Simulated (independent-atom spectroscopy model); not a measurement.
## X-ray reflectivity of Ni / SrTiO₃

Calculated: specular X-ray reflectivity by Parratt recursion with Névot-Croce roughness and Henke factors; no beam divergence or background; θ is the grazing angle of incidence, not 2θ. Photon energy 8047.8 eV; layers from the top.

```tsv
layer	density (g/cm³)	thickness (nm)	roughness of its top (nm)
Ni	7.7	45.2	0.31
SrTiO₃	5.12	substrate	0.66
```

| θ (°) | log₁₀ R |
| --- | --- |
| 0.07 | 0.00 |
| 0.09 | 0.00 |
| 0.11 | -0.01 |
| 0.13 | -0.01 |
| 0.15 | -0.01 |
| 0.17 | -0.01 |
| 0.19 | -0.01 |
| 0.21 | -0.01 |
| 0.23 | -0.01 |
| 0.25 | -0.02 |
| 0.27 | -0.02 |
| 0.29 | -0.02 |
| 0.31 | -0.03 |
| 0.33 | -0.04 |
| 0.35 | -0.05 |
| 0.37 | -0.13 |
| 0.39 | -0.55 |
| 0.41 | -0.80 |
| 0.43 | -0.97 |
| 0.45 | -0.95 |
| 0.47 | -1.51 |
| 0.49 | -1.30 |
| 0.51 | -1.29 |
| 0.53 | -1.73 |
| 0.55 | -1.76 |
| 0.57 | -1.56 |
| 0.59 | -1.74 |
| 0.61 | -2.14 |
| 0.63 | -1.99 |
| 0.65 | -1.85 |
| 0.67 | -2.04 |
| 0.69 | -2.40 |
| 0.71 | -2.27 |
| 0.73 | -2.11 |
| 0.75 | -2.25 |
| 0.77 | -2.59 |
| 0.79 | -2.56 |
| 0.81 | -2.37 |
| 0.83 | -2.41 |
| 0.85 | -2.69 |

The reflectivity stays below one half from 0.39° on. Away from its ends the grid shows 6 minima deeper than 0.02 in log₁₀ R, and log₁₀ R is -2.7 at 0.85°.
